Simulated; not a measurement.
Hf2SiN, first-principles data

Hf2SiN:
```
CELL_PARAMETERS angstrom
      3.17580     0.00000     0.00000
     -1.58790     2.75033     0.00000
      0.00000     0.00000    13.28079
ATOMIC_POSITIONS crystal
  Si 0.33333 0.66667 0.75000
  Si 0.66667 0.33333 0.25000
  Hf 0.33333 0.66667 0.09575
  Hf 0.66667 0.33333 0.59575
  Hf 0.66667 0.33333 0.90425
  Hf 0.33333 0.66667 0.40425
  N  0.00000 0.00000 0.00000
  N  0.00000 0.00000 0.50000
```

Space group P6_3/mmc (No. 194); conventional cell a = 3.176 Å, b = 3.176 Å, c = 13.281 Å, α = 90.00°, β = 90.00°, γ = 120.00°.

Method: PBEsol (plane waves, PAW). Structure relaxed to zero pressure with the same functional. Other levels are named where they apply.

### Cell and energy

```yaml
volume_per_atom: 14.50 Å³
density: 11.43 g/cm³
Formation energy from the elements (no fitted shifts): -1.23 eV/atom
```

### Electronic structure

```yaml
electronic_character: metallic (no gap)
Density of states at the Fermi level: 0.34 states/eV per atom (mean over ±0.08 eV)
```

### Mechanics

```yaml
Elastic constants (relaxed ions, GPa): C11 = 277, C12 = 115, C13 = 153, C33 = 323, C44 = 153
mechanical_stability: stable (all eigenvalues of C positive)
hill_bulk_and_shear_moduli: 189 and 102 GPa
Young's modulus: 259 GPa
Poisson's ratio: 0.27
debye_temperature_from_the_elastic_constants: 406 K
```

The start of the workflow was typed in or built on a structure type; neither database checked (COD, Materials Project) lists it. Whether it is the stable phase at ambient conditions was not checked. Symmetry was held in the PBEsol relaxation; its stability against distortions is not shown here. No spin polarisation was allowed. As this level gives no gap, shear constants depend on the k-mesh and smearing (Fermi–Dirac, 0.1 eV here). The references are the lowest solids computed at this level, not always the standard phases (solids in place of the gases). Spin–orbit coupling is left out wherever it is not named.

Potentials: the earlier of the program's two PAW sets. The files were generated under PBE; for other functionals the program regenerates the frozen cores, and for LDA and PBEsol the local potential too.
